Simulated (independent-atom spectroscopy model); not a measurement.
X-ray reflectivity of Sc / Al / Rh / Si

Calculated: specular X-ray reflectivity by Parratt recursion with Névot-Croce roughness and Henke factors; no beam divergence or background; θ is the grazing angle of incidence, not 2θ. Photon energy 17479.3 eV; layers from the top.

| layer | density (g/cm³) | thickness (nm) | roughness of its top (nm) |
| --- | --- | --- | --- |
| Sc | 2.85 | 2.51 | 0.56 |
| Al | 2.61 | 6.59 | 0.65 |
| Rh | 12.21 | 4.65 | 0.55 |
| Si | 2.33 | substrate | 0.3 |

(θ (°), log₁₀ R): (0.080, -0.01), (0.110, -0.03), (0.140, -0.11), (0.170, -0.32), (0.200, -0.51), (0.230, -0.60), (0.260, -0.75), (0.290, -1.02), (0.320, -1.39), (0.350, -1.72), (0.380, -1.93), (0.410, -2.19), (0.440, -2.70), (0.470, -4.04), (0.500, -3.60), (0.530, -3.14), (0.560, -3.13), (0.590, -3.19), (0.620, -3.10), (0.650, -3.00), (0.680, -3.02), (0.710, -3.18), (0.740, -3.44), (0.770, -3.70), (0.800, -3.83), (0.830, -3.99), (0.860, -4.32), (0.890, -4.85), (0.920, -4.74), (0.950, -4.44), (0.980, -4.37), (1.010, -4.43), (1.040, -4.46), (1.070, -4.42), (1.100, -4.42), (1.130, -4.50), (1.160, -4.66), (1.190, -4.85), (1.220, -4.98), (1.250, -5.06), (1.280, -5.19), (1.310, -5.35), (1.340, -5.46), (1.370, -5.44), (1.400, -5.41), (1.430, -5.44), (1.460, -5.50), (1.490, -5.56), (1.520, -5.59), (1.550, -5.64)

The reflectivity stays below one half from 0.17° on. Away from its ends the grid shows 5 minima deeper than 0.02 in log₁₀ R, and log₁₀ R is -5.6 at 1.55°.
